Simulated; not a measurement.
A relaxed structure of W2C. Space group Pnnm (No. 58), AFLOW prototype AB2_oP6_58_a_g (as in Fe2C). Method: PBEsol (plane waves to 420 eV, PAW, scalar-relativistic).

```xyz
6
Lattice="4.6775 0.0000 0.0000 0.0000 5.2404 0.0000 0.0000 0.0000 3.0084" Properties=species:S:1:pos:R:3 pbc="T T T"
W      1.2111     4.4102     1.5042
W      1.1276     1.7900     0.0000
W      3.5499     3.4504     0.0000
W      3.4663     0.8302     1.5042
C      2.3387     2.6202     1.5042
C      0.0000     0.0000     0.0000
```

```json
{
  "volume_per_atom": "12.29 Å³",
  "band_gap": "no gap (metallic)",
  "Density of states at the Fermi level": "about 0.46 states/eV/atom (0.05 eV Fermi–Dirac broadening, 10×9×15 k-mesh)",
  "shortest_distances": "C–W 2.10 Å; W–W 2.80 Å; C–C 3.01 Å",
  "k-mesh": "10×9×15"
}
```

Band energies at high-symmetry points (eV from the Fermi level; labels of this space group; no spin-orbit coupling), from −5 eV up to 1.4 eV:

```json
[
 {"point": "Γ", "energies": "-4.88 -4.75 -3.38 -1.94 -1.64 -1.62 -1.42 -1.26 -1.02 -0.84 -0.60 -0.14"},
 {"point": "X", "energies": "-4.01 -4.01 -3.05 -3.05 -1.70 -1.70 -0.98 -0.98 1.10 1.10"},
 {"point": "S", "energies": "-3.96 -3.96 -3.56 -3.56 -2.51 -2.51 -0.80 -0.80 0.19 0.19 1.32 1.32"},
 {"point": "Y", "energies": "-4.60 -4.60 -3.26 -3.26 -2.09 -2.09 -0.43 -0.43 0.43 0.43 0.44 0.44"},
 {"point": "Z", "energies": "-4.33 -4.33 -4.14 -4.14 -2.72 -2.72 1.20 1.20 1.42 1.42"},
 {"point": "U", "energies": "-4.89 -4.89 -3.45 -3.45 -3.16 -3.16 -2.71 -2.71 -1.24 -1.24 -0.60 -0.60"},
 {"point": "R", "energies": "-3.79 -3.79 -3.79 -3.79 -1.11 -1.11 -0.44 -0.44 0.95 0.95"},
 {"point": "T", "energies": "-4.40 -4.40 -3.53 -3.53 -2.93 -2.93"}
]
```

No spin polarisation in the result.

The run could not lose the symmetry of its start.

The first start was generated by placing the elements on the sites of a structure type. Materials Project lists a structure of W2C in the same space group, Pnnm (No. 58); the sites were not compared with it, nor with measured phases.
